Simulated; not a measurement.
### Question
Each is relaxed and computed with DFT-r²SCAN with PAW potentials. Which is the only one with a gap?
(A) InSb, P6_422 (In on 3c, Sb on 3d)
(B) EuP2Pd2, I4/mmm (Eu on 2a, P on 4e, Pd on 4d)
(C) InP, zinc blende
(D) GaP, rock salt

### Answer
C, InP, zinc blende. InP: gap 1.03 eV (direct); InSb: metal; GaP: metal; EuP2Pd2: metal. Caveat: open 4f shells can settle in a state that is not the lowest. Spin orders computed, not proven ground states: EuP2Pd2, I4/mmm (Eu on 2a, P on 4e, Pd on 4d) ferromagnetic. Constructed cells (a structure type filled with these elements, in neither database checked): GaP, rock salt. Typed or built starts, not in the databases checked: InSb, P6_422 (In on 3c, Sb on 3d). Not the usual ambient phase: InSb, P6_422 (In on 3c, Sb on 3d); GaP, rock salt. Standing as an ambient phase not checked: EuP2Pd2, I4/mmm (Eu on 2a, P on 4e, Pd on 4d). All cells were relaxed under the symmetry of their starts (and spin orders); stability against distortions was not tested throughout. No Hubbard U is applied. Scalar-relativistic: spin–orbit coupling is off unless named, which matters more the heavier the elements.

Potentials: the later of the program's two PAW sets.
